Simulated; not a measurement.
## Magnetic orders of RbVF₃

Level of theory: DFT r2SCAN, scalar-relativistic, plane waves, PAW.

```
Rb V F
1.0
     4.18200    0.00000    0.00000
     0.00000    4.18200    0.00000
     0.00000    0.00000    4.18200
Rb V F
1 1 3
Direct
  0.00000 0.00000 0.00000
  0.50000 0.50000 0.50000
  0.50000 0.50000 0.00000
  0.00000 0.50000 0.50000
  0.50000 0.00000 0.50000
```

```json
{
 "plane-wave cutoff": "500 eV",
 "Γ-centred k-mesh": "8×8×8",
 "occupation rule": "Gaussian smearing, 0.02 eV",
 "list of starting moments (μB, in atom order)": "0 2 0 0 0",
 "check for lower electronic states after the SCF": "asked for but not made"
}
```

A propagation vector, in units of the reciprocal vectors, doubles the cell, which takes an equally dense mesh. Site moments are spin moments in atom-centred spheres that scale with the neighbour distance. The states are those that the runs reached from these starts; a lower one can exist.

**Question.** Starts tried: no spin; ferromagnetic; antiferromagnetic, doubled cell, propagation vector (1/2, 1/2, 1/2). Which state comes out lowest, and what are the moments?

**Answer.** The lowest state is antiferromagnetic, reached from the start “antiferromagnetic, doubled cell, propagation vector (1/2, 1/2, 1/2)”, with site moments (μB) V +2.27, V -2.27.

```csv
start,ends,energy above lowest (meV/atom),site moments (μB),gap on mesh (eV),P (GPa)
no spin,non-magnetic,516,none over 0.05,metal,-4.2
ferromagnetic,ferromagnetic,8.32,V +2.28,2.06,-0.2
"antiferromagnetic, doubled cell, propagation vector (1/2, 1/2, 1/2)",antiferromagnetic,0.00,"V +2.27, V -2.27",2.75,-0.7
```

Symmetry holds off the tilts and polar distortions that many cubic perovskites undergo.

Cost: 3 runs of about 1.4 core-minutes in all, on Arm Neoverse V2 (shared hosts).